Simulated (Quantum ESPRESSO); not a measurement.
Simulation results for Si₃NO₄F (made-up cell), SiPO₃F₃ (made-up cell, one site empty), TaTi₂O₅F₃ (made-up cell, one site empty)

Calculation on a made-up crystal cell, not a measurement, run twice, once with a planted mistake found by running each candidate: periodic Kohn-Sham density functional theory in plane waves with PseudoDojo standard norm-conserving scalar-relativistic pseudopotentials, each functional with its own files (v0.5 for PBE, v0.4.1 for LDA and PBEsol), no spin polarisation, no spin-orbit coupling, atoms not relaxed, stress positive in tension, energies less a fixed whole-eV offset for each atom's element; levels are Kohn-Sham levels at fractions of this cell's reciprocal vectors, counted from the reference band (half the neutral cell's valence electrons, rounded up) at Gamma; error bars cover cutoff and k-mesh only, not smearing or the files; each bar is the largest change over components, and at least 0.002 eV, 0.002 eV per angstrom or 0.02 GPa; a charged cell sits in a uniform background, with energy and stress on this program's zero of potential; no dispersion term; energies are for the whole cell, and the offsets were chosen from early runs and are not element reference energies; a distance is the largest change of any value in units of its error bar (the energy's for the smearing term), a scale change is of lengths, and a coarse mesh keeps the half-step shift. Program: Quantum ESPRESSO 7.5.

Common to all runs: intended functional pbe; intended cutoff 1143 eV; intended fermi dirac smearing 0.025 eV; intended scf tolerance 1e-07 eV; intended electrons removed 0; healthy smearing term minus ts 0 eV; candidate k points along each vector 2; intended k mesh 5 x 5 x 4, shifted by half a step; structure shown as intended, without the mistake.

```json
{"entry": 1, "formula": "Si3NO4F", "kind": "made-up cell", "intended_structure": {"cell_angstrom": [[4.9909, 0.0295, -0.0295], [-2.4699, 4.2583, 0.0131], [-0.0324, -0.0021, 5.4483]], "atoms_fractional": [["Si", 0.4719, 0.00671, 0.66458], ["Si", -0.04206, 0.43387, 0.34436], ["Si", 0.5355, 0.51333, -0.00151], ["O", 0.41318, 0.27884, 0.80376], ["F", 0.7499, 0.14389, 0.4466], ["O", 0.84805, 0.57298, 0.12125], ["N", 0.30052, 0.44398, 0.22492], ["O", 0.16211, 0.73171, 0.53417], ["O", 0.57891, 0.82765, 0.88782]]}, "given": {"lattice_type": "quartz", "healthy_free_energy_less_offsets [eV]": 11.269, "healthy_scf_iterations": 14, "healthy_pressure [GPa]": 16.09, "healthy_stress_xx [GPa]": 0.28, "healthy_stress_yy [GPa]": -31.23, "healthy_stress_zz [GPa]": -17.31, "healthy_stress_yz [GPa]": 3.52, "healthy_stress_xz [GPa]": 4.41, "healthy_stress_xy [GPa]": -7.49, "healthy_reference_band": 24, "faulty_free_energy_less_offsets [eV]": 9.944, "faulty_scf_iterations": 14, "faulty_smearing_term_minus_ts [eV]": 0.0, "faulty_pressure [GPa]": 16.69, "faulty_stress_xx [GPa]": 0.02, "faulty_stress_yy [GPa]": -34.88, "faulty_stress_zz [GPa]": -15.21, "faulty_stress_yz [GPa]": 5.21, "faulty_stress_xz [GPa]": -2.85, "faulty_stress_xy [GPa]": -1.56, "faulty_reference_band": 24, "candidate_cutoff [eV]": 747, "candidate_smearing [eV]": 0.61, "candidate_functional": "lda", "candidate_scf_tolerance [eV]": 0.7, "candidate_electrons_removed": -1, "candidate_scale_change [percent]": -1.26, "candidate_first_exchanged_site": 5, "candidate_second_exchanged_site": 9, "atom_site": [1, 2, 3, 4, 5, 6, 7, 8, 9], "atom_energy_offset [eV]": [-115, -115, -115, -452, -677, -452, -283, -452, -452], "healthy_force_site": [1, 2, 3, 4, 5, 6, 7, 8, 9], "healthy_force_x [eV/angstrom]": [-2.913, 10.652, -2.714, 2.578, -2.729, 1.841, -3.438, -1.159, -2.117], "healthy_force_y [eV/angstrom]": [-3.958, 15.808, 3.697, -8.359, -11.403, -0.122, -2.224, 0.774, 5.786], "healthy_force_z [eV/angstrom]": [5.413, -10.095, 8.013, -8.945, 4.972, 0.723, 3.017, 1.529, -4.626], "healthy_level_k_point": ["Gamma", "(1/2,1/2,1/2)", "(0.15,0,0)", "(0,0.15,0)", "(0,0,0.15)"], "healthy_next_band_up [eV]": [1.067, 1.874, 1.312, 1.399, 1.269], "faulty_force_site": [1, 2, 3, 4, 5, 6, 7, 8, 9], "faulty_force_x [eV/angstrom]": [-2.499, 9.78, -1.579, 2.473, -4.951, 0.977, -2.764, -0.419, -1.019], "faulty_force_y [eV/angstrom]": [0.189, 12.969, 0.04, -7.604, -12.234, 0.923, -1.064, 1.703, 5.078], "faulty_force_z [eV/angstrom]": [-3.312, -8.208, 11.358, -8.293, 8.248, -0.975, 1.011, 2.968, -2.797], "faulty_level_k_point": ["Gamma", "(1/2,1/2,1/2)", "(0.15,0,0)", "(0,0.15,0)", "(0,0,0.15)"], "faulty_next_band_up [eV]": [1.155, 2.602, 1.377, 1.47, 1.344], "candidate_mistake": ["coarse kmesh", "low cutoff", "wide smearing", "wrong functional", "loose scf", "wrong charge", "cell scaled", "atoms exchanged"]}, "results": {"fault_kind": "atoms exchanged", "other_mistakes_compared": 7, "distance_from_healthy [error bars]": 4363.0, "distance_from_nearest_other_mistake [error bars]": 4311.0, "healthy_error_bar_energy [eV]": 0.002, "healthy_error_bar_stress [GPa]": 0.02, "healthy_error_bar_force [eV/angstrom]": 0.002, "healthy_error_bar_next_band_up [eV]": 0.002}}
{"entry": 2, "formula": "SiPO3F3", "kind": "made-up cell, one site empty", "intended_structure": {"cell_angstrom": [[4.9293, 0.0, 0.0], [-2.4646, 4.2689, 0.0], [0.0, 0.0, 5.4104]], "atoms_fractional": [["P", 0.46857, 0.01834, 0.65664], ["Si", 0.01402, 0.48479, 0.32378], ["O", 0.42056, 0.2522, 0.79018], ["O", 0.72465, 0.15018, 0.4547], ["F", 0.85779, 0.58666, 0.12916], ["F", 0.24878, 0.41257, 0.2115], ["O", 0.14341, 0.73951, 0.5446], ["F", 0.60116, 0.85811, 0.89498]]}, "given": {"lattice_type": "quartz", "empty_site": 3, "healthy_free_energy_less_offsets [eV]": 18.873, "healthy_scf_iterations": 11, "healthy_pressure [GPa]": -0.25, "healthy_stress_xx [GPa]": -3.05, "healthy_stress_yy [GPa]": 1.39, "healthy_stress_zz [GPa]": 2.4, "healthy_stress_yz [GPa]": -3.98, "healthy_stress_xz [GPa]": 5.25, "healthy_stress_xy [GPa]": 2.78, "healthy_reference_band": 24, "faulty_free_energy_less_offsets [eV]": 18.891, "faulty_scf_iterations": 4, "faulty_smearing_term_minus_ts [eV]": 0.0, "faulty_pressure [GPa]": 1.13, "faulty_stress_xx [GPa]": -4.59, "faulty_stress_yy [GPa]": 0.3, "faulty_stress_zz [GPa]": 0.9, "faulty_stress_yz [GPa]": -3.49, "faulty_stress_xz [GPa]": 4.75, "faulty_stress_xy [GPa]": 2.66, "faulty_reference_band": 24, "candidate_cutoff [eV]": 597, "candidate_smearing [eV]": 0.87, "candidate_functional": "pbesol", "candidate_scf_tolerance [eV]": 0.2, "candidate_electrons_removed": 1, "candidate_scale_change [percent]": 1.57, "candidate_first_exchanged_site": 6, "candidate_second_exchanged_site": 8, "atom_site": [1, 2, 4, 5, 6, 7, 8, 9], "atom_energy_offset [eV]": [-189, -115, -452, -452, -677, -677, -452, -677], "healthy_force_site": [1, 2, 4, 5, 6, 7, 8, 9], "healthy_force_x [eV/angstrom]": [-0.155, -2.348, 0.141, 0.869, -0.631, 2.476, 1.735, -2.086], "healthy_force_y [eV/angstrom]": [0.071, -1.364, -0.821, -0.096, 0.53, -0.731, 1.192, 1.219], "healthy_force_z [eV/angstrom]": [3.848, 2.247, -0.974, -0.839, -0.809, -0.742, 0.783, -3.514], "healthy_level_k_point": ["Gamma", "(1/2,1/2,1/2)", "(0.15,0,0)", "(0,0.15,0)", "(0,0,0.15)"], "healthy_next_band_up [eV]": [4.369, 5.367, 4.62, 4.631, 4.503], "faulty_force_site": [1, 2, 4, 5, 6, 7, 8, 9], "faulty_force_x [eV/angstrom]": [-0.144, -2.355, 0.194, 0.795, -0.522, 2.313, 1.866, -2.147], "faulty_force_y [eV/angstrom]": [0.033, -1.354, -0.869, -0.049, 0.446, -0.716, 1.271, 1.238], "faulty_force_z [eV/angstrom]": [3.809, 2.222, -1.053, -0.736, -0.718, -0.703, 0.747, -3.568], "faulty_level_k_point": ["Gamma", "(1/2,1/2,1/2)", "(0.15,0,0)", "(0,0.15,0)", "(0,0,0.15)"], "faulty_next_band_up [eV]": [4.219, 5.204, 4.471, 4.482, 4.354], "candidate_mistake": ["coarse kmesh", "low cutoff", "wide smearing", "wrong functional", "loose scf", "wrong charge", "cell scaled", "atoms exchanged"]}, "results": {"fault_kind": "loose scf", "other_mistakes_compared": 7, "distance_from_healthy [error bars]": 81.6, "distance_from_nearest_other_mistake [error bars]": 81.07, "healthy_error_bar_energy [eV]": 0.002597, "healthy_error_bar_stress [GPa]": 0.02067, "healthy_error_bar_force [eV/angstrom]": 0.00223, "healthy_error_bar_next_band_up [eV]": 0.002}}
{"entry": 3, "formula": "TaTi2O5F3", "kind": "made-up cell, one site empty", "intended_structure": {"cell_angstrom": [[4.7297, 0.0, 0.0], [0.0, 4.7297, 0.0], [0.0, 0.0, 6.0667]], "atoms_fractional": [["Ta", 0.02548, -0.00129, -0.00448], ["Ti", -0.0251, -0.02006, 0.50235], ["Ti", 0.48396, 0.5306, 0.74713], ["F", 0.29729, 0.30287, 0.00335], ["F", 0.67106, 0.70916, 0.01846], ["O", 0.81868, 0.21219, 0.24184], ["O", 0.23672, 0.80337, 0.26627], ["F", 0.29182, 0.28864, 0.49963], ["O", 0.69085, 0.68759, 0.51915], ["O", 0.79978, 0.20418, 0.74536], ["O", 0.21925, 0.82857, 0.76648]]}, "given": {"lattice_type": "rutile, doubled along c", "empty_site": 2, "healthy_free_energy_less_offsets [eV]": 12.033, "healthy_scf_iterations": 21, "healthy_pressure [GPa]": -9.37, "healthy_stress_xx [GPa]": 6.05, "healthy_stress_yy [GPa]": 4.54, "healthy_stress_zz [GPa]": 17.5, "healthy_stress_yz [GPa]": -4.29, "healthy_stress_xz [GPa]": 2.9, "healthy_stress_xy [GPa]": -2.03, "healthy_reference_band": 44, "faulty_free_energy_less_offsets [eV]": 20.561, "faulty_scf_iterations": 23, "faulty_smearing_term_minus_ts [eV]": -0.024, "faulty_pressure [GPa]": 9.07, "faulty_stress_xx [GPa]": -12.1, "faulty_stress_yy [GPa]": -14.24, "faulty_stress_zz [GPa]": -0.86, "faulty_stress_yz [GPa]": -4.71, "faulty_stress_xz [GPa]": 3.52, "faulty_stress_xy [GPa]": -1.48, "faulty_reference_band": 44, "candidate_cutoff [eV]": 600, "candidate_smearing [eV]": 0.3, "candidate_functional": "lda", "candidate_scf_tolerance [eV]": 0.5, "candidate_electrons_removed": -1, "candidate_scale_change [percent]": 1.46, "candidate_first_exchanged_site": 5, "candidate_second_exchanged_site": 7, "atom_site": [1, 3, 4, 5, 6, 7, 8, 9, 10, 11, 12], "atom_energy_offset [eV]": [-1770, -1614, -1614, -677, -677, -452, -452, -677, -452, -452, -452], "healthy_force_site": [1, 3, 4, 5, 6, 7, 8, 9, 10, 11, 12], "healthy_force_x [eV/angstrom]": [-3.191, -0.522, 2.9, 0.485, 1.047, 1.871, -3.703, 0.115, -0.064, 0.44, 0.623], "healthy_force_y [eV/angstrom]": [1.394, 0.814, -0.8, 0.539, 0.126, -2.946, 2.195, 0.571, 0.241, -0.495, -1.641], "healthy_force_z [eV/angstrom]": [8.345, -5.255, -3.392, -0.788, -1.703, 0.129, -1.277, 2.092, 2.627, 1.229, -2.007], "healthy_level_k_point": ["Gamma", "(1/2,1/2,1/2)", "(0.15,0,0)", "(0,0.15,0)", "(0,0,0.15)"], "healthy_next_band_up [eV]": [1.871, 1.842, 1.867, 1.845, 1.845], "faulty_force_site": [1, 3, 4, 5, 6, 7, 8, 9, 10, 11, 12], "faulty_force_x [eV/angstrom]": [-3.416, -0.646, 2.549, 0.568, 1.207, 1.742, -3.533, -0.04, 0.609, 0.572, 0.389], "faulty_force_y [eV/angstrom]": [1.073, 0.299, -1.171, 0.647, 0.347, -2.72, 2.052, 0.329, 0.768, -0.54, -1.082], "faulty_force_z [eV/angstrom]": [7.411, -4.284, -3.069, -0.666, -1.39, -0.107, -1.601, 1.758, 2.042, 1.395, -1.49], "faulty_level_k_point": ["Gamma", "(1/2,1/2,1/2)", "(0.15,0,0)", "(0,0.15,0)", "(0,0,0.15)"], "faulty_next_band_up [eV]": [2.439, 2.642, 2.483, 2.462, 2.486], "candidate_mistake": ["coarse kmesh", "low cutoff", "wide smearing", "wrong functional", "loose scf", "wrong charge", "cell scaled", "atoms exchanged"]}, "results": {"fault_kind": "wrong charge", "other_mistakes_compared": 7, "distance_from_healthy [error bars]": 2455.0, "distance_from_nearest_other_mistake [error bars]": 1004.0, "healthy_error_bar_energy [eV]": 0.003473, "healthy_error_bar_stress [GPa]": 0.02941, "healthy_error_bar_force [eV/angstrom]": 0.002, "healthy_error_bar_next_band_up [eV]": 0.002}}
```
